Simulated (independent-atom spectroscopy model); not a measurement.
X-ray reflectivity of MoS₂ / LiNbO₃ / Si

Model calculation of the specular X-ray reflectivity by Parratt recursion with Névot-Croce roughness and Henke factors; no beam divergence or background; θ is the grazing angle of incidence, not 2θ. Photon energy 8047.8 eV; layers from the top.

```
 layer  density (g/cm³)  thickness (nm)  roughness of its top (nm)
  MoS₂             4.94            5.72                        0.1
LiNbO₃             4.36            14.7                       0.52
    Si             2.33       substrate                       0.37
```

| θ (°) | log₁₀ R |
| --- | --- |
| 0.1 | -0.02 |
| 0.15 | -0.02 |
| 0.2 | -0.04 |
| 0.25 | -0.08 |
| 0.3 | -0.26 |
| 0.35 | -1.14 |
| 0.4 | -1.15 |
| 0.45 | -1.28 |
| 0.5 | -1.86 |
| 0.55 | -2.09 |
| 0.6 | -1.95 |
| 0.65 | -2.19 |
| 0.7 | -2.81 |
| 0.75 | -2.83 |
| 0.8 | -2.63 |
| 0.85 | -2.85 |
| 0.9 | -3.41 |
| 0.95 | -3.22 |
| 1 | -2.99 |
| 1.05 | -3.13 |
| 1.1 | -3.54 |
| 1.15 | -3.51 |
| 1.2 | -3.29 |
| 1.25 | -3.36 |
| 1.3 | -3.73 |
| 1.35 | -3.93 |
| 1.4 | -3.70 |
| 1.45 | -3.70 |
| 1.5 | -4.01 |
| 1.55 | -4.33 |
| 1.6 | -4.05 |
| 1.65 | -3.95 |
| 1.7 | -4.17 |
| 1.75 | -4.46 |
| 1.8 | -4.27 |
| 1.85 | -4.12 |
| 1.9 | -4.24 |
| 1.95 | -4.53 |
| 2 | -4.52 |
| 2.05 | -4.35 |
| 2.1 | -4.40 |
| 2.15 | -4.67 |
| 2.2 | -4.80 |
| 2.25 | -4.62 |
| 2.3 | -4.60 |
| 2.35 | -4.80 |
| 2.4 | -4.98 |
| 2.45 | -4.83 |
| 2.5 | -4.75 |
| 2.55 | -4.87 |

The reflectivity stays below one half from 0.35° on. Away from its ends the grid shows 10 minima deeper than 0.02 in log₁₀ R, and log₁₀ R is -4.9 at 2.55°.
